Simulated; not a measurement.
Input:

Input:
```yaml
crystal:
  lattice:
    - [4.3832272558, 0.0, 0.0]
    - [-2.1916136279, 3.7959861541, 0.0]
    - [0.0, 0.0, 7.1540572691]
  atoms:
    - { symbol: Cd, position: [0.6666666667, 0.3333333333, 0.5000506944] }
    - { symbol: Cd, position: [0.3333333333, 0.6666666667, 0.0000506944] }
    - { symbol: Se, position: [0.6666666667, 0.3333333333, 0.8758093056] }
    - { symbol: Se, position: [0.3333333333, 0.6666666667, 0.3758093056] }
kpoints:
  mp_grid: { grid: [7, 7, 4] }
  band_path:
    path:
      - [[0.0, 0.0, 0.0], [0.5, 0.0, 0.0], [0.3333333333, 0.3333333333, 0.0], [0.0, 0.0, 0.0], [0.0, 0.0, 0.5], [0.5, 0.0, 0.5], [0.3333333333, 0.3333333333, 0.5], [0.0, 0.0, 0.5]]  # Γ-M-K-Γ-A-L-H-A
      - [[0.5, 0.0, 0.5], [0.5, 0.0, 0.0]]  # L-M
      - [[0.3333333333, 0.3333333333, 0.5], [0.3333333333, 0.3333333333, 0.0]]  # H-K
      - [VBM, CBM]
    npoints: 12
basis: { xc_grid: 2 }
hamiltonian:
  xc: pbe
  pseudopotentials: { paw: { folder: ./paw }, kind: paw }
scf:
  n_extra_bands: 8
  convergence: { dr2_threshold: 0.0000000001 }
  occupations: { method: fixed }
checkpoint: { write: static.run }
output:
  forces: true
  stress: true
  eigenvalues: true
  cutoff_correction: 700 eV
  dos:
    e_range: [-15.0, 12.0]
    de: 0.05
    nscf_kmesh: { grid: [11, 11, 6] }
    projected: { site_lists: { cell: [Cd, Se] } }
```

Output (shortened):

```
Pseudopotential: Cd, paw, valence charge 20
Pseudopotential: Se, paw, valence charge 16
Functional definition: PBE
Crystal: 4 atoms, lattice volume = 119.034 Å³
Basis set: ecut = 420 eV, 2333 PW (Γ), exchange–correlation on 60×60×96 points (8 copies of the dense FFT grid, shifted against one another)
Bands: 44, of which v1, the nominal top of the filled ones, is band 36 counted from 1 (35 counted from 0)
Symmetry: 12 space group operations
Space group: P63mc (ITA 186), of the structure as read, at distance tolerance 4.9e-5 Å
k-points: 24 of 196 (time reversal used)
SCF iter   1: F=—  HF=-27450.868806 eV  |F-HF|=—  |Δ(HF+E_count)|=         —  Δρ=5.00e-2  dr2=2.99e0  ethr=3.10e-3  ⟨swp⟩=4.7  Hψ=3204  notcnv=0  defer=142
preconditioner: auto → Resta (q_TF=auto, 2.509 Å⁻¹)
SCF iter   2: F=—  HF=-27449.850637 eV  |F-HF|=—  |Δ(HF+E_count)|=    1.02e0  Δρ=1.80e-2  dr2=2.76e-1  ethr=3.10e-3  ⟨swp⟩=3.0  Hψ=1788  notcnv=0  defer=101
SCF iter   3: F=—  HF=-27449.758926 eV  |F-HF|=—  |Δ(HF+E_count)|=   9.17e-2  Δρ=8.01e-3  dr2=5.11e-2  ethr=3.84e-4  ⟨swp⟩=3.0  Hψ=1834  notcnv=0  defer=142
SCF iter   4: F=—  HF=-27449.750108 eV  |F-HF|=—  |Δ(HF+E_count)|=   8.82e-3  Δρ=1.18e-3  dr2=3.70e-3  ethr=7.10e-5  ⟨swp⟩=2.1  Hψ=1847  notcnv=0  defer=144
SCF iter   5: F=—  HF=-27449.750530 eV  |F-HF|=—  |Δ(HF+E_count)|=   4.22e-4  Δρ=6.12e-4  dr2=5.57e-4  ethr=5.13e-6  ⟨swp⟩=2.0  Hψ=1703  notcnv=0  defer=144
SCF iter   6: F=—  HF=-27449.750978 eV  |F-HF|=—  |Δ(HF+E_count)|=   4.48e-4  Δρ=2.46e-4  dr2=1.15e-4  ethr=7.73e-7  ⟨swp⟩=2.0  Hψ=1703  notcnv=0  defer=144
SCF iter   7: F=—  HF=-27449.751213 eV  |F-HF|=—  |Δ(HF+E_count)|=   2.36e-4  Δρ=4.98e-5  dr2=3.92e-6  ethr=1.59e-7  ⟨swp⟩=2.0  Hψ=1462  notcnv=0  defer=144
SCF iter   8: F=—  HF=-27449.751219 eV  |F-HF|=—  |Δ(HF+E_count)|=   5.60e-6  Δρ=1.06e-5  dr2=1.60e-7  ethr=5.45e-9  ⟨swp⟩=2.0  Hψ=1672  notcnv=0  defer=85
SCF iter  11: F=-27449.751220 eV  HF=-27449.751220 eV  |F-HF|=2.18e-11  |Δ(HF+E_count)|=   1.00e-9  Δρ=9.42e-8  dr2=1.13e-11  ethr=1.00e-12  ⟨swp⟩=11.1  Hψ=5642  notcnv=0
SCF 1 converged in 11 iterations: F = -27449.751220 eV  dr2 = 1.13e-11
NSCF: frozen V_eff on 28 k-points
NSCF: frozen V_eff on 28 k-points
NSCF: frozen V_eff on 9 k-points
NSCF: frozen V_eff on 3 k-points
NSCF: frozen V_eff on 3 k-points
NSCF: frozen V_eff on 3 k-points
NSCF: frozen V_eff on 3 k-points
NSCF: frozen V_eff on 3 k-points
NSCF: frozen V_eff on 3 k-points
NSCF: frozen V_eff on 124 k-points
NSCF: frozen V_eff on 64 k-points
SCF converged after 11 iterations
Free energy (F): -27449.751220 eV
Harris-Foulkes:  -27449.751220 eV  (|F-HF|=2.18e-11)
Internal energy: -27449.751220 eV  (E = F + TS)
E sigma→0 (E₀):  -27449.751220 eV
Estimated correction to a cutoff of 700 eV: -0.003856 eV
Fermi energy:    6.522963 eV
--- Per-component energies (eV) ---
  E_band       = -1839.835115
  E_kinetic    = 1101.152844
  E_local      = -13535.492536  (includes V_loc(G=0)·N_el)
  E_nonlocal   = -468.205257
  E_hartree    = 6563.229697
  E_xc         = -482.920672
  E_vxc        = -572.294623  (∫ρ·V_xc dr)
  E_paw        = -12459.061027  (= ΣΔE_a)
  E_vpaw       = -1491.455000  (= ΣTr[D̂ρ^β])
  E_aug_tail   = -0.000151  (compensation charges beyond the density's cutoff)
  E_ewald      = -8168.454116
  E_smearing   =  0.000000  (= −TS)
  E_closure    = 0.000000  (closes the sum)
  Σ components = -27449.751220   (vs F -27449.751220, Δ=0.00e0)
  [band-id]    e_kinetic+e_local+e_nonlocal+2·e_hartree+e_vxc+e_vpaw+e_augmentation_tail = -1839.835331   (vs E_band -1839.835115, Δ=-2.15e-4)
--- Forces (eV/Å), atoms counted from 1 ---
  atom   1  Cd     0.00000000     0.00000000    -0.00000963
  atom   2  Cd     0.00000000     0.00000000    -0.00000963
  atom   3  Se     0.00000000     0.00000000     0.00000948
  atom   4  Se     0.00000000     0.00000000     0.00000948
  max |Σ_I F_I| component: 2.92e-7 eV/Å
--- Stress (GPa, compression-positive) ---
       -0.000109       0.000000       0.000000
        0.000000      -0.000109       0.000000
        0.000000       0.000000       0.000568
  P = ⅓ Tr σ = 0.0001 GPa (0.001 kbar)
--- Band table (eV; the first three rows and the last of 24) ---
  k-point 0: bands = ["-95.0150", "-95.0150", "-56.0777", "-56.0777", "-56.0777", "-56.0777", "-56.0776", "-56.0775", "-40.0262", "-40.0262", "-40.0257", "-40.0257", "-40.0256", "-40.0256", "-40.0231", "-40.0231", "-40.0230", "-40.0230", "-5.7760", "-5.4459", …
  k-point 1: bands = ["-95.0150", "-95.0150", "-56.0777", "-56.0777", "-56.0777", "-56.0777", "-56.0776", "-56.0775", "-40.0262", "-40.0262", "-40.0257", "-40.0257", "-40.0256", "-40.0256", "-40.0231", "-40.0231", "-40.0230", "-40.0230", "-5.7273", "-5.4936", …
  k-point 2: bands = ["-95.0150", "-95.0150", "-56.0777", "-56.0777", "-56.0777", "-56.0777", "-56.0776", "-56.0776", "-40.0262", "-40.0262", "-40.0257", "-40.0257", "-40.0257", "-40.0257", "-40.0231", "-40.0231", "-40.0231", "-40.0231", "-5.6100", "-5.6100", …
  k-point 23: bands = ["-95.0150", "-95.0150", "-56.0779", "-56.0779", "-56.0778", "-56.0778", "-56.0775", "-56.0775", "-40.0262", "-40.0262", "-40.0257", "-40.0257", "-40.0257", "-40.0257", "-40.0231", "-40.0231", "-40.0230", "-40.0230", "-5.3754", …
```

Cost: around 80 core-seconds (rough) on shared cores.

Space group P6_3mc (wurtzite). The PBE relaxation kept the symmetry of its start. Spin–orbit coupling is left out wherever it is not named.

Potentials: the earlier of the program's two PAW sets.

The program is a plane-wave DFT code.
